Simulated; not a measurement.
Input file for the program:

Input:
```yaml
crystal:
  lattice:
    - [0.0, 2.8366800668, 2.8366800668]
    - [2.8366800668, 0.0, 2.8366800668]
    - [2.8366800668, 2.8366800668, 0.0]
  atoms:
    - { symbol: Ge, position: [0.5, 0.5, 0.5] }
    - { symbol: Ge, position: [0.75, 0.75, 0.75] }
kpoints:
  mp_grid: { grid: [8, 8, 8] }
  band_path:
    path:
      - [[0.0, 0.0, 0.0], [0.5, 0.0, 0.5], [0.625, 0.25, 0.625]]  # Γ-X-U
      - [[0.375, 0.375, 0.75], [0.0, 0.0, 0.0], [0.5, 0.5, 0.5], [0.5, 0.25, 0.75], [0.5, 0.0, 0.5]]  # K-Γ-L-W-X
      - [VBM, CBM]
    npoints: 18
hamiltonian:
  xc: r2scan
  pseudopotentials: { kind: paw }
scf:
  n_extra_bands: 8
  convergence: { dr2_threshold: 0.0000000001 }
  occupations: { method: fixed }
checkpoint: { write: static.run }
output:
  forces: true
  stress: true
  eigenvalues: true
  cutoff_correction: 700 eV
  dos:
    e_range: [-15.0, 12.0]
    de: 0.05
    nscf_kmesh: { grid: [13, 13, 13] }
    projected: { site_lists: { cell: [Ge] } }
```

Output (shortened):

```
Pseudopotential: Ge, paw, valence charge 14
Functional definition: r2SCAN
Crystal: 2 atoms, lattice volume = 45.652 Å³
Basis set: ecut = 500 eV, 1139 PW (Γ), exchange–correlation on 120×120×120 points (64 copies of the dense FFT grid, shifted against one another)
Bands: 22, of which v1, the nominal top of the filled ones, is band 14 counted from 1 (13 counted from 0)
Symmetry: 48 space group operations
Space group: Fd-3m (ITA 227), of the structure as read, at distance tolerance 3.6e-5 Å
k-points: 29 of 512
SCF iter   1: F=—  HF=-8605.795808 eV  |F-HF|=—  |Δ(HF+E_count)|=         —  Δρ=6.40e-3  dr2=5.78e-3  dr2_τ=4.45e-3  ethr=1.77e-3  ⟨swp⟩=4.6  Hψ=2459  notcnv=0  defer=163
preconditioner: auto → none
SCF iter   2: F=—  HF=-8605.805089 eV  |F-HF|=—  |Δ(HF+E_count)|=   9.28e-3  Δρ=1.44e-3  dr2=4.68e-4  dr2_τ=2.07e-5  ethr=2.06e-5  ⟨swp⟩=2.2  Hψ=1347  notcnv=0  defer=168
SCF iter   3: F=—  HF=-8605.805122 eV  |F-HF|=—  |Δ(HF+E_count)|=   3.34e-5  Δρ=1.00e-3  dr2=1.36e-4  dr2_τ=1.82e-6  ethr=1.67e-6  ⟨swp⟩=2.0  Hψ=1004  notcnv=0  defer=169
SCF iter   4: F=—  HF=-8605.805174 eV  |F-HF|=—  |Δ(HF+E_count)|=   5.17e-5  Δρ=3.19e-5  dr2=2.13e-7  dr2_τ=1.63e-8  ethr=4.84e-7  ⟨swp⟩=2.1  Hψ=658  notcnv=0  defer=153
SCF iter   5: F=—  HF=-8605.805173 eV  |F-HF|=—  |Δ(HF+E_count)|=   1.33e-6  Δρ=6.17e-6  dr2=8.91e-9  dr2_τ=1.87e-10  ethr=7.60e-10  ⟨swp⟩=2.0  Hψ=949  notcnv=0  defer=96
SCF iter   6: F=—  HF=-8605.805173 eV  |F-HF|=—  |Δ(HF+E_count)|=   9.46e-9  Δρ=1.61e-6  dr2=6.45e-10  dr2_τ=3.12e-11  ethr=3.18e-11  ⟨swp⟩=2.0  Hψ=659  notcnv=0  defer=96
SCF iter   7: F=-8605.805173 eV  HF=-8605.805173 eV  |F-HF|=7.28e-12  |Δ(HF+E_count)|=   1.04e-9  Δρ=2.53e-7  dr2=1.62e-11  dr2_τ=3.81e-13  ethr=1.00e-12  ⟨swp⟩=10.0  Hψ=3191  notcnv=0
SCF 1 converged in 7 iterations: F = -8605.805173 eV  dr2 = 1.62e-11
NSCF: frozen V_eff on 16 k-points
NSCF: frozen V_eff on 16 k-points
NSCF: frozen V_eff on 16 k-points
NSCF: frozen V_eff on 7 k-points
NSCF: frozen V_eff on 5 k-points
NSCF: frozen V_eff on 10 k-points
NSCF: frozen V_eff on 2 k-points
NSCF: frozen V_eff on 2 k-points
NSCF: frozen V_eff on 2 k-points
NSCF: frozen V_eff on 2 k-points
NSCF: frozen V_eff on 2 k-points
NSCF: frozen V_eff on 129 k-points
NSCF: frozen V_eff on 84 k-points
SCF converged after 7 iterations
Free energy (F): -8605.805173 eV
Harris-Foulkes:  -8605.805173 eV  (|F-HF|=7.28e-12)
Internal energy: -8605.805173 eV  (E = F + TS)
E sigma→0 (E₀):  -8605.805173 eV
Estimated correction to a cutoff of 700 eV: -0.002967 eV
Fermi energy:    8.270354 eV
--- Per-component energies (eV) ---
  E_band       = -320.304810
  E_kinetic    = 221.993079
  E_local      = -4955.990301  (includes V_loc(G=0)·N_el)
  E_nonlocal   = 840.022833
  E_hartree    = 2176.608982
  E_xc         = -138.187742
  E_vxc        = -135.790962  (∫ρ·V_xc dr)
  E_paw        = -4068.306262  (= ΣΔE_a)
  E_vpaw       = -651.382468  (= ΣTr[D̂ρ^β])
  E_aug_tail   = 0.000037  (compensation charges beyond the density's cutoff)
  E_vtau       = 7.624898  (kinetic-family band-sum trace: ∫τ·v_τ [+ j·A + Jᵃ·Aᵃ] dr)
  E_ewald      = -2679.774267
  E_core_change = -2.171532  (= ΣΔE_core)
  E_smearing   =  0.000000  (= −TS)
  E_closure    = 0.000000  (closes the sum)
  Σ components = -8605.805173   (vs F -8605.805173, Δ=0.00e0)
  [band-id]    e_kinetic+e_local+e_nonlocal+2·e_hartree+e_vxc+e_vpaw+e_augmentation_tail+e_vtau = -320.304921   (vs E_band -320.304810, Δ=-1.11e-4)
--- Forces (eV/Å), atoms counted from 1 ---
  atom   1  Ge     0.00000000     0.00000000     0.00000000
  atom   2  Ge     0.00000000     0.00000000     0.00000000
  max |Σ_I F_I| component: 9.25e-17 eV/Å
--- Stress (GPa, compression-positive) ---
        0.004181       0.000000       0.000000
        0.000000       0.004181       0.000000
        0.000000       0.000000       0.004181
  P = ⅓ Tr σ = 0.0042 GPa (0.042 kbar)
--- Band table (eV; the first three rows and the last of 29) ---
  k-point 0: bands = ["-17.1347", "-17.1347", "-17.1347", "-17.0958", "-17.0958", "-16.8802", "-16.8802", "-16.8802", "-16.8620", "-16.8620", "-4.9643", "8.2704", "8.2704", "8.2704", "8.6341", "10.9929", "10.9929", "10.9929", "15.3240", "18.1570", "18.1570", "19.7738"]
  k-point 1: bands = ["-17.1429", "-17.1429", "-17.1321", "-17.0841", "-17.0841", "-16.8909", "-16.8909", "-16.8832", "-16.8532", "-16.8532", "-4.7660", "5.9292", "7.9226", "7.9226", "9.5616", "11.4602", "11.4602", "12.0367", "16.2348", "17.3014", "17.3014", "19.0381"]
  k-point 2: bands = ["-17.1533", "-17.1533", "-17.1258", "-17.0663", "-17.0663", "-16.9041", "-16.9041", "-16.8906", "-16.8436", "-16.8436", "-4.1908", "3.4539", "7.3504", "7.3504", "9.1977", "12.1293", "12.1293", "14.3286", "16.8975", "17.0595", "17.0595", "19.8190"]
  k-point 28: bands = ["-17.1836", "-17.1836", "-17.0372", "-17.0372", "-16.9847", "-16.9847", "-16.9516", "-16.9516", "-16.8101", "-16.8101", "-0.8075", "-0.8075", "4.2571", "4.2571", "12.9374", "12.9374", "13.3282", "13.3282", "19.8836", "19.8836", "21.9585", "21.9585"]
```

Cost: around 15 core-seconds (rough) on shared cores.

Symmetry was held in the r²SCAN relaxation. Scalar-relativistic: spin–orbit coupling is off unless named, which matters more the heavier the elements.

Potentials: the later of the program's two PAW sets.

The program is a plane-wave DFT code.
